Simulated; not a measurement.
Data:

F:
Space group C2/c (No. 15); a = 4.904 Å, b = 3.055 Å, c = 6.112 Å, α = γ = 90.00°, β = 90.58°

```csv
atom,site,symmetry,x,y,z
F,8f,1,0.2504,0.3541,0.1022
```
(The calculation used a cell of 4 atoms; values per cell refer to that cell.)

This is the LDA-relaxed structure.

Q: All from plane-wave PAW LDA, unless another level is named. Predict the band gap.

A: 2.64 eV (smallest direct gap 2.64 eV).

Q: Predict the conduction-band minimum.

A: at Γ.

The LDA relaxation kept the symmetry of its start. The substance is a gas or liquid at ambient conditions; this is its low-temperature solid. A crystal of weakly bound molecules computed without a dispersion correction: the cell and the soft elastic constants depend strongly on that.

Potentials: the later of the program's two PAW sets.
